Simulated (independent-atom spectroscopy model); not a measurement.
## X-ray reflectivity of Ag / Si

Model calculation of the specular X-ray reflectivity by Parratt recursion with Névot-Croce roughness and Henke factors; no beam divergence or background; θ is the grazing angle of incidence, not 2θ. Photon energy 8047.8 eV; layers from the top.

```
layer  density (g/cm³)  thickness (nm)  roughness of its top (nm)
   Ag             9.85            3.42                        0.7
   Si             2.33       substrate                       0.11
```

```tsv
θ (°)	log₁₀ R
0.1	-0.02
0.15	-0.04
0.2	-0.06
0.25	-0.27
0.3	-0.44
0.35	-0.59
0.4	-0.72
0.45	-0.86
0.5	-0.99
0.55	-1.12
0.6	-1.25
0.65	-1.39
0.7	-1.53
0.75	-1.67
0.8	-1.82
0.85	-1.98
0.9	-2.15
0.95	-2.33
1	-2.52
1.05	-2.73
1.1	-2.96
1.15	-3.21
1.2	-3.50
1.25	-3.81
1.3	-4.11
1.35	-4.27
1.4	-4.22
1.45	-4.09
1.5	-3.98
1.55	-3.89
1.6	-3.84
1.65	-3.82
1.7	-3.81
1.75	-3.82
1.8	-3.84
1.85	-3.87
1.9	-3.92
1.95	-3.97
2	-4.03
2.05	-4.10
2.1	-4.17
2.15	-4.24
2.2	-4.31
2.25	-4.38
2.3	-4.45
2.35	-4.51
2.4	-4.57
2.45	-4.62
2.5	-4.67
2.55	-4.70
```

The reflectivity stays below one half from 0.3° on. Away from its ends the grid shows 1 minimum deeper than 0.02 in log₁₀ R, and log₁₀ R is -4.7 at 2.55°.
